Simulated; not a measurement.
# Notes on BaThO₃

```
CELL_PARAMETERS angstrom
4.61850 -0.05232 -0.00678
-0.05232 4.35716 0.06123
-0.00678 0.06123 4.45563
ATOMIC_POSITIONS crystal
Ba 0.01449 0.99467 0.99922
Th 0.49796 0.49090 0.50122
O 0.50211 0.51439 0.98473
O 0.98694 0.52191 0.51818
O 0.49457 0.99988 0.49791
```

Level: PBE, no spin polarisation; 420 eV; 4×4×4 (shifted by 0, 0.5, 0 steps) mesh; fermi-dirac occupations (width 0.1 eV); the program, fixed geometry.

**Stress.** The pressure is 10.8 GPa (compression positive), so with the atoms held at these fractions the cell would first expand; the forces are large, so a full relaxation may end otherwise. The principal stresses 4.6, 11.3, 16.5 GPa differ, so its shape would change too.
**Formation energy.** -3.18 eV an atom against the elements' usual phases (free molecules for gases, crystals otherwise, with no correction for O₂ or N₂), so it is bound against them; other compounds may still compete. Relaxing would lower it.
**Forces.** The largest is on Th2: 1.37 eV/Å, components (-0.30, 0.86, -1.03). It makes 128° with the line to a nearest neighbour, O5 at 2.14 Å.
**Charges.** Bader charges in e: Ba +1.55, Th +2.57, O -1.37. In the mean Th gives up most and O takes most.
**Electronic structure.** The gap on the k mesh is 3.11 eV; the mesh may miss the band edges, so the true gap of this level can be smaller.
**Contacts.** Th–O at 2.14 Å: least valence density 0.83 e/Å³ and ELF 0.34 there. Ba–O at 3.01 Å: least valence density 0.12 e/Å³ and ELF 0.07 there, a closed-shell (ionic or weak) contact. Both are smooth PAW fields, read partly inside the augmentation spheres.

Origin: a strained cell with displaced atoms, so it need not be a known compound. Caveats: an odd or shifted mesh can miss the band edges, so this level's true gap may be smaller; no spin-orbit coupling, which can shift this gap by tenths of an eV.

The run behind this (5 atoms in its input) needed 40 s of wall time on 2 threads (processor not recorded). The program was a development build.
